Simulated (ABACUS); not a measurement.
A self-consistent single point of GaCuSe2 (I-42d, 8 atoms in the cell; from Materials Project mp-4840, changed as shown).

```xyz
8
Lattice="-2.7654 2.7654 5.4838 2.7654 -2.7654 5.4838 2.7654 2.7654 -5.4838" Properties=species:S:1:pos:R:3 pbc="T T T"
Ga     2.7654     0.0000     2.7419
Ga     0.0000     0.0000     5.4838
Cu     0.0000     2.7654     2.7419
Cu     0.0000     0.0000     0.0000
Se     1.3827     1.3618    -1.3710
Se     1.3618     4.1481     1.3710
Se     1.3827     1.4036     4.1129
Se     1.4036    -1.3827     6.8548
```

Computed with PBE, numerical atomic orbitals TZDP (confined pseudo-atomic orbitals with Gaussian additions; energy shift 0.01 Ry), PseudoDojo 0.5 standard norm-conserving PBE (tails mended) pseudopotentials (ABACUS 3.10.1).

ABACUS settings:

```
key                                                                   value
---------------  ----------------------------------------------------------
basis                  TZDP numerical atomic orbitals, energy shift 0.01 Ry
KPT                                                       Gamma 4 4 4 0 0 0
basis_type                                                             lcao
ecutwfc                                                              100 Ry
smearing_method                                                          fd
smearing_sigma                                                0.00367493 Ry
potentials       PseudoDojo 0.5 standard norm-conserving PBE (tails mended)
symmetry                                                                  1
symmetry_prec                                                         1e-05
ks_solver                                                           genelpa
scf_nmax                                                                100
scf_thr                                                             1.0e-07
mixing_type                                                         broyden
mixing_beta                                                             0.7
```

Results:

- Number of valence electrons: 128
- Number of bands: 77
- Number of k-points after the program's reduction: 13
- Size of the basis: 312
- Number of SCF iterations: 11
- Free energy E − TS: -27679.7048 eV
- Top of the valence band (on the code's own zero): 10.08 eV
- Gap on the k-point mesh: 0.49 eV
- Pressure: 6.17 GPa
- Largest force (vector length): 0.222 eV/Å

Forces (eV/Å):
| atom | Fx | Fy | Fz |
|---|---|---|---|
| Ga1 | 0.000 | 0.000 | 0.000 |
| Ga2 | 0.000 | 0.000 | 0.000 |
| Cu3 | 0.000 | 0.000 | 0.000 |
| Cu4 | 0.000 | 0.000 | 0.000 |
| Se5 | 0.000 | -0.222 | 0.000 |
| Se6 | -0.222 | 0.000 | 0.000 |
| Se7 | 0.000 | 0.222 | 0.000 |
| Se8 | 0.222 | 0.000 | 0.000 |

Stress (GPa, positive for compression):
```
6.22  0.00  0.00
0.00  6.22  0.00
0.00  0.00  6.06
```

Gaps are taken between levels on the mesh.

For comparison: a first run was changed to give this one (lattice scaled by 0.98), and from it to this one the free energy rises by 30.1 meV/atom, the pressure goes from 1.45 to 6.17 GPa, the largest force goes from 0.130 to 0.222 eV/Å and the gap on the mesh goes from 0.211 to 0.493 eV.

The atom-centred basis is finite, which shifts total energies, pressures, gaps and forces against plane waves. The structure comes from a collection of computed structures, made at another level of theory; the collection holds predicted forms beside known ones. Its lattice was then scaled.

Cost on one core: roughly 90 core-seconds.

The atomic orbitals were generated for these runs; they are not ABACUS's published sets and were checked against plane waves on a few crystals only.

“Tails mended”: in these copies of the files the far tail of each local potential was reset to the Coulomb form.
